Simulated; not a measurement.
LiAg (CsCl type, Pm-3m), plane-wave PAW PBE, all energies at zero smearing, with the estimated change up to a 700 eV cutoff added, with one set of potentials and settings (totals compare only within such a set). Cell of 2 atoms (1 Li, 1 Ag): -7795.695 eV.

```tsv
element	reference phase	E (eV/atom)
Li	Fm-3m, 1 atoms in the cell	-204.6902
Ag	R-3m, 3 atoms in the cell	-7590.5531
```

Formation energy per atom, worked out: (-7795.695 − 1×(-204.6902) − 1×(-7590.5531))/2 = -0.226 eV/atom (-22 kJ per mol of atoms), at 0 K, without zero-point energy or fitted corrections.

The workflow started from an entry of the Crystallography Open Database (COD). Whether it is the stable phase at ambient conditions was not checked. The PBE relaxation kept the symmetry of its start; its stability against distortions is not shown here. The run is not spin-polarised. The references are the lowest solids computed at this level, not always the standard phases.

Potentials: the later of the program's two PAW sets.
